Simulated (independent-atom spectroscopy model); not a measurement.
## Angle-resolved photoemission from 0.63 nm BN on Al₂O₃

Simulated: angle-resolved photoelectron peak ratio of a uniform film on a substrate, with effective attenuation lengths from TPP-2M inelastic mean free paths (nominal band gaps) corrected for elastic scattering by the single-scattering albedo, Dirac-Hartree-Slater cross sections, magic-angle geometry in the dipole approximation. Angles are from the surface normal. Film BN (2.01 g/cm³) on Al₂O₃ (3.95 g/cm³), photon energy 5414.7 eV, peaks N 1s (film) and Al 1s (substrate).

Attenuation lengths: 10.5 nm for the film peak in the film, 8.40 nm for the substrate peak in the film and 6.94 nm in the substrate.

The ratio is R = R∞·[1 − exp(−d/(L_f cos θ))]/exp(−d/(L_s cos θ)), with L_f and L_s the first two lengths and R∞ = 0.1313 the ratio of the bulk signals, which holds the third.

```
emission angle (°)  film/substrate ratio
                 0               0.00822
                10               0.00836
                20               0.00878
                30               0.00956
                40                0.0109
                45                0.0119
                50                0.0131
                55                0.0148
```
